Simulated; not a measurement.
Structure search for Zr2PbO

Computed with DFT PBE, scalar-relativistic, plane waves, PAW. All cells share a 420 eV cutoff and Γ-centred k meshes spaced at most about 0.3 Å⁻¹ (about 0.25 or finer for metals, 2π included). No spin polarisation.

Energies over the elements count from the elements' standard structures at the same level (O₂ as a molecule), with no fitted energy shifts.

All energies are static (0 K, no zero-point motion). Only the structures computed here compete, so a lower one can exist. The k mesh leaves some 4 meV/atom of noise in the energy of each metallic cell. These runs have no spin–orbit coupling, which can matter for Pb.

Invented guesses were relaxed alike, and ends that match in structure were merged. ΔE counts from the first row. Coordination counts Pb or Zr atoms around O (for each partner element, those within 1.25 times its shortest distance or 1.15 times the sum of covalent radii, where it is the nearest in units of that sum or under 1.3). The ends were matched against large subsets of the Crystallography Open Database and the Materials Project, so a missing match doesn't prove that a structure is unreported.

| # | reached from | type and space group | atoms | Å³/atom | coordination | ΔE (meV/atom) | gap on mesh (eV) | in databases |
| --- | --- | --- | --- | --- | --- | --- | --- | --- |
| 1 | Ce2BiN type (P4/nmm) | P4/nmm (No. 129) | 8 | 19.3 | O 5 | 0 | 0.00 | no match |
| 2 | random cell | P-3m1 (No. 164) | 4 | 18.4 | O 6 | 106 | 0.00 | no match |
| 3 | random cell | R-3m (No. 166) | 4 | 29.2 | O 2 | 441 | 0.00 | no match |
| 4 | Zn2PdAu type (P4/mmm) | P4/mmm (No. 123) | 4 | 17.7 | O 8 | 529 | 0.00 | no match |
| 5 | random cell | P6/mmm (No. 191) | 4 | 23.8 | O 2 | 531 | 0.00 | no match |

The lowest: Space group P4/nmm (No. 129), tetragonal, a = 4.303 Å, c = 8.344 Å. Zr on a site of symmetry -4m2 has 4 O at 2.21 Å, 4 Zr at 3.04 Å, 4 Pb at 3.36 Å and 4 Zr at 3.52 Å; Zr on a site of symmetry 4mm has 1 O at 2.26 Å, 5 Pb at 2.99–3.05 Å and 4 Zr at 3.52 Å; Pb is surrounded by 5 Zr at 2.99–3.05 Å, 1 O at 3.10 Å, 4 Zr at 3.36 Å and 4 O at 3.67 Å; around O lie 5 Zr at 2.21–2.26 Å, 1 Pb at 3.10 Å, 4 O at 3.22 Å and 4 Pb at 3.67 Å. Its energy over the elements is −1.26 eV/atom. It lies below the elements, which doesn't yet make it stable against other compounds or structures. An observed structure of this formula, if there is one, may be missing.

```yaml
crystal:
  lattice:
    - [4.30280, 0.00000, 0.00000]
    - [0.00000, 4.30280, 0.00000]
    - [0.00000, 0.00000, 8.34408]
  atoms:
    - { symbol: Zr, position: [0.00000, 0.00000, 0.00000] }
    - { symbol: Zr, position: [0.50000, 0.50000, 0.00000] }
    - { symbol: Zr, position: [0.00000, 0.50000, 0.66652] }
    - { symbol: Zr, position: [0.50000, 0.00000, 0.33348] }
    - { symbol: Pb, position: [0.00000, 0.50000, 0.30861] }
    - { symbol: Pb, position: [0.50000, 0.00000, 0.69139] }
    - { symbol: O, position: [0.00000, 0.50000, 0.93698] }
    - { symbol: O, position: [0.50000, 0.00000, 0.06302] }
```

The second: Space group P-3m1 (No. 164), trigonal, a = 3.327 Å, c = 7.689 Å. Around Zr lie 3 O at 2.32 Å, 3 Pb at 3.19 Å and 9 Zr at 3.23–3.33 Å; Pb has 6 Zr at 3.19 Å, 6 Pb at 3.33 Å and 2 O at 3.84 Å; O is surrounded by 6 Zr at 2.32 Å, 6 O at 3.33 Å and 2 Pb at 3.84 Å. Counting Pb or Zr atoms around O, the first has O 5 and the second has O 6. Cells relaxed within their symmetry can be saddle points.

```
CELL_PARAMETERS angstrom
3.32659 0.00000 0.00000
-1.66330 2.88091 0.00000
0.00000 0.00000 7.68920
ATOMIC_POSITIONS crystal
Zr 0.33333 0.66667 0.16884
Zr 0.66667 0.33333 0.83116
Pb 0.00000 0.00000 0.50000
O 0.00000 0.00000 0.00000
```

Some types were kept out of the candidates beforehand, so the set may lack a known form.
